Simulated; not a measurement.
Li:
```
Li
1.0
    3.05328     0.00000     0.00000
   -1.52664     2.64422     0.00000
    0.00000     0.00000     5.00314
Li
2
Direct
  0.33333   0.66667   0.25000
  0.66667   0.33333   0.75000
```

Relaxed with PBEsol in a plane-wave PAW code. Indices refer to the conventional cell of P6_3/mmc, a = 3.0533 Å, b = 3.0533 Å, c = 5.0031 Å, α = 90.00°, β = 90.00°, γ = 120.00°.

**Question.** Simulate the powder diffraction pattern (Cu Kα, λ = 1.54184 Å; lines above 1 %) up to 2θ = 90°.

**Answer.** Simulated powder pattern, Cu Kα, λ = 1.54184 Å (kinematic, ideal powder, no thermal factors, no anomalous dispersion; the 30 strongest lines at most, above 1 %, up to 2θ = 90°):

| 2θ (°) | d (Å) | I/Imax (%) | hkl |
|---|---|---|---|
| 33.90 | 2.644 | 24 | (1 0 -1 0) |
| 35.90 | 2.502 | 27 | (0002) |
| 38.51 | 2.338 | 100 | (1 0 -1 1) |
| 50.20 | 1.817 | 15 | (1 0 -1 2) |
| 60.66 | 1.527 | 17 | (1 1 -2 0) |
| 66.26 | 1.411 | 19 | (1 0 -1 3) |
| 71.34 | 1.322 | 2.5 | (2 0 -2 0) |
| 72.54 | 1.303 | 19 | (1 1 -2 2) |
| 74.19 | 1.278 | 14 | (2 0 -2 1) |
| 76.10 | 1.251 | 2.8 | (0004) |
| 82.53 | 1.169 | 3.3 | (2 0 -2 2) |
| 85.97 | 1.131 | 2.9 | (1 0 -1 4) |

The first step of the workflow began from a Materials Project structure, measured or hypothetical; the Crystallography Open Database files this formula in space group No. 194, but the cells were not matched. It is not the phase usual at ambient conditions (space group No. 229). Symmetry was held in the PBEsol relaxation; its stability against distortions is not shown here. Axis ratios of metals converge slowly with the k-mesh, so a and c are less sure than the volume.

Potentials: the earlier of the program's two PAW sets. The files were generated under PBE; for other functionals the program regenerates the frozen cores, and for LDA and PBEsol the local potential too.
